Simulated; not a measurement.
## How far is this Bi2Te from the hull?

Theory: DFT PBE, scalar-relativistic, plane waves, PAW. Settings: cutoff 420 eV, Γ-centred meshes spaced at most about 0.3 Å⁻¹, and about 0.25 Å⁻¹ or finer for metals (2π included), Gaussian smearing. No spin polarisation.

Formation energies are uncorrected and refer to the elements' standard structures at the same level.

All energies are static (0 K, no zero-point motion). Spin–orbit coupling, which can matter for Bi and Te, is left out. The reference form of Te is held partly by dispersion forces, which this level lacks.

The competitors are the elements and 6 reference phases of this chemical system (from databases or known types: Bi2Te, Bi2Te3, Bi4Te3, Bi8Te9, BiTe, BiTe3), relaxed at the same level; other known phases may be missing.

The candidate was reached from: random cell.

```cif
data_structure
_symmetry_space_group_name_H-M 'I4/mmm'
_symmetry_Int_Tables_number 139
_cell_length_a 6.1170
_cell_length_b 6.1170
_cell_length_c 6.4191
_cell_angle_alpha 90.000
_cell_angle_beta 90.000
_cell_angle_gamma 90.000
_cell_volume 240.19
loop_
_atom_site_label
_atom_site_type_symbol
_atom_site_symmetry_multiplicity
_atom_site_Wyckoff_symbol
_atom_site_fract_x
_atom_site_fract_y
_atom_site_fract_z
_atom_site_occupancy
Bi1 Bi 4 c 0.50000 0.00000 0.00000 1
Te1 Te 2 b 0.00000 0.00000 0.50000 1
```

Q: Into what would it decompose?

A: Its formation energy is 0.353 eV/atom. The lowest competing mixture at this composition is this:

```
 phase     space group   source  share of atoms  ΔE_f (eV/atom)
    Bi               -  element          0.2222         -0.0015
Bi4Te3  R-3m (No. 166)      COD          0.7778          -0.174
```

The lowest database cell of Bi (-0.0015) lies slightly below the reference, hence the non-zero entry.

The mixture lies at -0.136 eV/atom, and the candidate lies 0.49 eV/atom above it. The candidate matches no cell in the subsets of the Crystallography Open Database and the Materials Project at hand. The margin is far too high for a likely synthesis.
